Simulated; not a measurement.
Data:

hypothetical PdGe (rock salt)

```
PdGe
1.0
    0.00000     5.12826     5.12826
    2.56413     2.56413     5.12826
    2.56413     2.56413     0.00000
Ge Pd
2 2
Direct
  0.00000   0.00000   0.00000
  0.50000   0.00000   0.00000
  0.00000   0.50000   0.50000
  0.50000   0.50000   0.50000
```

The atoms are displaced by Q × the pattern below (from a DFPT mode at X = (0.5, 0.5, 0.0), largest move 1; Q in Å), at fixed cell. It is one choice among 2 degenerate patterns. (q is in reciprocal vectors of the primitive cell; the cell shown is doubled to hold the pattern.)

```csv
atom,x,y,z
Ge1,0.000,1.000,0.000
Ge2,0.000,-1.000,0.000
Pd3,0.000,-0.942,0.000
Pd4,0.000,0.942,0.000
```

Calculation: PBEsol (plane waves to 420 eV, PAW, scalar-relativistic). k mesh 16×16×16 (Γ-centred), Fermi-Dirac smearing 0.05 eV. Energies are smeared free energies. With partly filled bands, energies and forces of such displacements shift with the k mesh and the smearing. PdGe is run without spin polarisation. PdGe was placed on the rocksalt prototype; in this space group it isn't among the measured cells at hand, so it is a hypothetical phase, unless it forms under other conditions; the measured ambient cells at hand have space group No. 62. PdGe was relaxed with its symmetry unable to fall. ΔE is measured from the undisplaced structure.

The scan covers Q from -0.660 to 0.660 Å in 13 points.

Q: Is this a single well or a double well?

A: A double well: the undisplaced structure is a maximum between two minima.

Q: Which space group does the distorted structure have?

A: Cmcm (No. 63), lowered from Fm-3m.

Q: By a smooth curve, how deep is the well, measured from the undisplaced structure?

A: 344 meV/cell, cell held fixed.

Q: What is the energy change at Q = 0.660 Å?

A: -198 meV/cell.

Q: By a smooth curve through the points, how far does the most displaced atom move to reach the deepest minimum?

A: 0.45 Å from zero.

(A displaced cell: forces are minus the slopes of the energy, force constants its curvatures, and phonons follow from these.)
